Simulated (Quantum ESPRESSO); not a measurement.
```yaml
crystal:
  lattice:
    - [4.62362, 0.00000, 0.00000]
    - [0.00000, 4.62362, 0.00000]
    - [0.00000, 0.00000, 7.98927]
  atoms:
    - { symbol: Ba, position: [0.50000, 0.00000, 0.81086] }
    - { symbol: Ba, position: [0.00000, 0.50000, 0.16440] }
    - { symbol: H, position: [0.50000, 0.50000, 0.99591] }
    - { symbol: H, position: [0.00000, 0.00000, 0.99591] }
    - { symbol: Br, position: [0.00000, 0.50000, 0.68195] }
    - { symbol: I, position: [0.50000, 0.00000, 0.35098] }
```
The cell was made here from a computed Materials Project entry: one of 2 I replaced by Br, cell and atoms relaxed (PBE without dispersion, pw.x of a modified build of Quantum ESPRESSO, symmetry kept). The parent is BaHI in P4/nmm; whether this form has been observed was not checked. The swapped cell is a model, not a known phase. Stability against distortions was not tested.

A lattice sum over point charges, one formal value an element (Ba +2, H -1, I -1, Br -1), with no Sternheimer factor, costs far less than a self-consistent run. Taken along the main axis of each site's self-consistent tensor, it gives:

```json
[
 {"site": "Ba1 (atom 1)", "V along that axis, point charges (a.u.)": "0.003"},
 {"site": "Ba2 (atom 2)", "V along that axis, point charges (a.u.)": "0.003"},
 {"site": "Br (atom 5)", "V along that axis, point charges (a.u.)": "-0.009"},
 {"site": "I (atom 6)", "V along that axis, point charges (a.u.)": "-0.001"}
]
```

### Question
How do the values of a PBE PAW density (pw.x of Quantum ESPRESSO, JTH datasets) with the all-electron reconstruction of Petrilli and co-workers compare?

### Answer
```csv
site,"Vzz, PAW (a.u.)",PAW over point charges
Ba1,0.360,–
Ba2,0.588,–
Br,-0.273,30
I,0.180,–
```
  Cores are frozen. Against all-electron runs on small test molecules, this scheme's |Vzz| missed by −5 % on Br. Ba, I had no test against all-electron runs. Spin–orbit coupling is left out, a limit on Ba, I.
